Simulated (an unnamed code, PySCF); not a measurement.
A molecule has these computed properties:

- mean static polarisability (B3LYP/def2-TZVPD, PySCF; gas phase, geometry B3LYP-D3(BJ)/def2-TZVPD) = 40.7 bohr³
- mean static polarisability (CAM-B3LYP/def2-TZVPD, PySCF; gas phase, geometry B3LYP-D3(BJ)/def2-TZVPD) = 40.0 bohr³
- mean static polarisability (ωB97X/def2-TZVPD, PySCF; gas phase, geometry B3LYP-D3(BJ)/def2-TZVPD) = 40.3 bohr³
- dipole moment (CAM-B3LYP/def2-TZVPD, PySCF; gas phase, geometry B3LYP-D3(BJ)/def2-TZVPD) = 0.30 D
- dipole moment (PBE/def2-TZVPD, PySCF; gas phase, geometry B3LYP-D3(BJ)/def2-TZVPD) = 0.23 D
- vertical ionisation energy (to the singlet) (CCSD(T)/CBS(aug-cc-pVTZ,aug-cc-pVQZ), the unnamed code; geometry B3LYP-D3(BJ)/def2-TZVP (unnamed code). Frozen core, no spin-orbit coupling) = 7.83 eV
- dipole moment (ωB97X/def2-TZVPD, PySCF; gas phase, geometry B3LYP-D3(BJ)/def2-TZVPD) = 0.21 D
- atomisation energy De (CCSD(T)/CBS(cc-pVQZ,cc-pV5Z), the unnamed code; geometry B3LYP-D3(BJ)/def2-TZVP (unnamed code). Frozen core, no spin-orbit coupling) = 113.1 kcal/mol
- mean static polarisability (PBE/def2-TZVPD, PySCF; gas phase, geometry B3LYP-D3(BJ)/def2-TZVPD) = 41.8 bohr³

Identify it.
A. C2H6Ga (SMILES [CH3][Ga][CH3], multiplicity 2)
B. H2Ga (SMILES [GaH2], multiplicity 2)
C. ClGa (SMILES [Cl][Ga])
D. CH7GaO (SMILES O.[CH3][GaH2])

B, H2Ga (SMILES [GaH2], multiplicity 2). The others differ: ClGa (SMILES [Cl][Ga]) has dipole moment 2.44 D (PBE/def2-TZVPD, PySCF; gas phase, geometry PBE-D3(BJ)/def2-TZVP) and dipole moment 2.68 D (CAM-B3LYP/def2-TZVPD, PySCF; gas phase, geometry PBE-D3(BJ)/def2-TZVP); CH7GaO (SMILES O.[CH3][GaH2]) has dipole moment 3.43 D (PBE/def2-TZVPD, PySCF; gas phase, geometry ωB97X-D3(BJ)/def2-SVP) and mean static polarisability 58.8 bohr³ (PBE/def2-TZVPD, PySCF; gas phase, geometry ωB97X-D3(BJ)/def2-SVP); C2H6Ga (SMILES [CH3][Ga][CH3], multiplicity 2) has dipole moment 0.53 D (PBE/def2-TZVPD, PySCF; gas phase, geometry B3LYP-D3(BJ)/def2-SVP) and mean static polarisability 71.8 bohr³ (PBE/def2-TZVPD, PySCF; gas phase, geometry B3LYP-D3(BJ)/def2-SVP).
